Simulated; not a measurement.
Ni2Si (Co2Si type, space group Pnma)

```yaml
crystal:
  lattice:
    - [5.01985, 0.00000, 0.00000]
    - [0.00000, 3.73130, 0.00000]
    - [0.00000, 0.00000, 7.07663]
  atoms:
    - { symbol: Ni, position: [0.54070, 0.25000, 0.79598] }
    - { symbol: Ni, position: [0.04070, 0.25000, 0.70402] }
    - { symbol: Ni, position: [0.45930, 0.75000, 0.20402] }
    - { symbol: Ni, position: [0.95930, 0.75000, 0.29598] }
    - { symbol: Ni, position: [0.16955, 0.25000, 0.06030] }
    - { symbol: Ni, position: [0.66955, 0.25000, 0.43970] }
    - { symbol: Ni, position: [0.83045, 0.75000, 0.93970] }
    - { symbol: Ni, position: [0.33045, 0.75000, 0.56030] }
    - { symbol: Si, position: [0.71295, 0.25000, 0.11462] }
    - { symbol: Si, position: [0.21295, 0.25000, 0.38538] }
    - { symbol: Si, position: [0.28705, 0.75000, 0.88538] }
    - { symbol: Si, position: [0.78705, 0.75000, 0.61462] }
```

E(V) scan at fixed shape, V₀ the volume above. The atoms relax within the cell's symmetry.

All values below come from PBE (plane waves to 420 eV, PAW, scalar-relativistic). k mesh 8×10×6 (Γ-centred), Fermi-Dirac smearing 0.05 eV. E stands for the smeared free energy. Stress and pressure are positive under compression. With the shape held, the modulus is that of even scaling; a crystal free to change shape is softer. Ni2Si is run without spin polarisation. Ni2Si was relaxed with its symmetry unable to fall. Relaxed Ni2Si has the space group of a phase filed in the COD or a table of measured cells, and wasn't matched to it further. ΔE is measured from the relaxed starting cell. The last digit holds for this mesh only.

```
V (Å³/atom)  ΔE (meV/atom)
-----------  -------------
10.383                27.4
10.516                17.1
10.648            withheld
10.781                 4.1
10.913                 1.0
11.046                 0.0
11.178                 1.0
11.311                 3.7
11.443                 8.2
11.576                14.3
11.709                21.8
```

Task: Fit a third-order Birch-Murnaghan form (E₀, V₀, B₀, B₀′ free) to the given rows and predict ΔE at V = 10.648.

Result: Least squares on the 10 given rows: ΔE = E₀ + (9V₀B₀/16)·y²·[2 + (B₀′ − 4)y], y = (V₀/V)^(2/3) − 1, with V₀ = 11.046 Å³/atom, B₀ = 196.1 GPa (160.2 GPa = 1 eV/Å³; the term in eV is multiplied by 1000), B₀′ = 4.74, E₀ = 0.02 meV/atom; root-mean-square residual 0.03 meV/atom. At 10.648 the fit gives 9.4 meV/atom; the calculation gives 9.4 meV/atom, the same to the digits shown. For the pressure the fit gives 7.9 GPa against the computed 7.9 GPa.

(Under strain, the slope of the energy per volume gives the stress and its curvature an elastic modulus.)
